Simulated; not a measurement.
BeSnN₂:
```
CELL_PARAMETERS angstrom
      1.64552     0.95004     5.25472
     -1.64552     0.95004     5.25472
      0.00000    -1.90008     5.25472
ATOMIC_POSITIONS crystal
  Sn 0.50000 0.50000 0.50000
  Be 0.00000 0.00000 0.00000
  N  0.90299 0.90299 0.90299
  N  0.09701 0.09701 0.09701
```

DFT-PBEsol with PAW potentials gives a gap of 1.32 eV without spin–orbit coupling, maximum off the standard path, at k = (0.115, 0.372, 0.372), minimum at Γ.

What happens when spin–orbit coupling is switched on?

The gap stays essentially unchanged, to 1.32 eV; maximum off the standard path, at k = (0.115, 0.372, 0.372), minimum at Γ.

Give the electron effective mass with spin–orbit coupling.

0.17, 0.17, 0.33 mₑ (principal values).

Give the hole effective mass with spin–orbit coupling.

0.40, 0.99, 8.5 mₑ (principal values).

Space group R-3m. The start of the workflow was typed in or built on a structure type; neither database checked (COD, Materials Project) lists it. Whether it is the stable phase at ambient conditions was not checked. Symmetry was held in the PBEsol relaxation; of distortions, only those at the zone centre were tested.

Potentials: the earlier of the program's two PAW sets. The files were generated under PBE; for other functionals the program regenerates the frozen cores, and for LDA and PBEsol the local potential too.
